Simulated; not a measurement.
CmNi3 (AuCu3-type structure)

Computed with an electronic-structure code (plane waves, PAW, 420 eV cutoff): PBE, scalar-relativistic, collinear spin, 8×8×8 k-mesh, Gaussian smearing of 0.05 eV. The datasets are the program's generated set soft_2.

```
CELL_PARAMETERS angstrom
3.88237 0.00000 0.00000
0.00000 3.88237 0.00000
0.00000 0.00000 3.88237
ATOMIC_POSITIONS crystal
Cm 0.00000 0.00000 0.00000
Ni 0.00000 0.50000 0.50000
Ni 0.50000 0.50000 0.00000
Ni 0.50000 0.00000 0.50000
```

The structure was built from a prototype; whether the compound forms in it isn't claimed.

The geometry is fixed. Moments are started on Cm, Ni in several ways. Signs follow the order of those atoms. q is the propagation vector of an order in a doubled cell, in units of this cell's reciprocal vectors; doubled cells take an equivalent mesh or are counted from a ferromagnetic run in the same cell, unless said otherwise. Energies count from the first row, the state in which the cell was relaxed.

The starts:
- ferromagnetic
- no spin polarisation
- ferrimagnetic in the cell, signs +---
- ferrimagnetic in the cell, signs ++--
- ferrimagnetic in the cell, signs +++-
- antiparallel, q = (0, 0, 1/2), signs ++++----
- antiparallel, q = (0, 1/2, 1/2), signs ++++----
- antiparallel, q = (1/2, 1/2, 1/2), signs ++++----

Task: Which start ends lowest?

Result: Lowest: antiparallel, q = (1/2, 1/2, 1/2), signs ++++----, though «antiparallel, q = (0, 1/2, 1/2), signs ++++----» lies within 0.5 meV/atom, too near to part.

| start | largest typed moment (μB) | ΔE (meV/atom) | gap on the mesh (eV) | P (GPa) | final spin moments (μB) |
| --- | --- | --- | --- | --- | --- |
| ferromagnetic | 7.07 | 0.0 | metal | 0.0 | Cm 6.40; Ni 0.19 |
| no spin polarisation | 0.00 | 1144.3 | metal | -7.9 | none |
| ferrimagnetic in the cell, signs +--- | 7.00 | 0.0 | metal | 0.0 | Cm 6.40; Ni 0.19 |
| ferrimagnetic in the cell, signs ++-- | 7.00 | 0.0 | metal | 0.0 | Cm 6.40; Ni 0.19 |
| ferrimagnetic in the cell, signs +++- | 7.00 | 0.0 | metal | 0.0 | Cm 6.40; Ni 0.19 |
| antiparallel, q = (0, 0, 1/2), signs ++++---- | 7.00 | -1.0 | metal | -0.1 | Cm 6.42, -6.42; Ni 0.11, -0.11 |
| antiparallel, q = (0, 1/2, 1/2), signs ++++---- | 7.00 | -2.2 | metal | -0.1 | Cm 6.43, -6.43 |
| antiparallel, q = (1/2, 1/2, 1/2), signs ++++---- | 7.00 | -2.7 | metal | 0.0 | Cm 6.45, -6.45 |

These starts didn't keep their signs, so their names tell the start and not the end: ferrimagnetic in the cell, signs +---; ferrimagnetic in the cell, signs ++--; ferrimagnetic in the cell, signs +++-; antiparallel, q = (0, 0, 1/2), signs ++++----; antiparallel, q = (0, 1/2, 1/2), signs ++++----; antiparallel, q = (1/2, 1/2, 1/2), signs ++++----.

The row without spin polarisation prices the pairing of the open shell's electrons, not a magnetic ordering energy.

Only orders that fit these small cells were tried, so the real crystal's order may be another.

Without a U the 5f levels of Cm lie too near the Fermi level, so their share of the states there, and what hangs on it, is overstated. Spin–orbit coupling, which matters for such heavy elements, is left out. Site moments are of spin, integrated over atomic spheres.

The open shells may stand above their lowest state.

Run times: 10 of the runs behind this (inputs of 4 to 8 atoms) needed 8.4 s to 5.6 min of wall time each (median 86 s), on 2 threads (processor not recorded). The program was a development build.
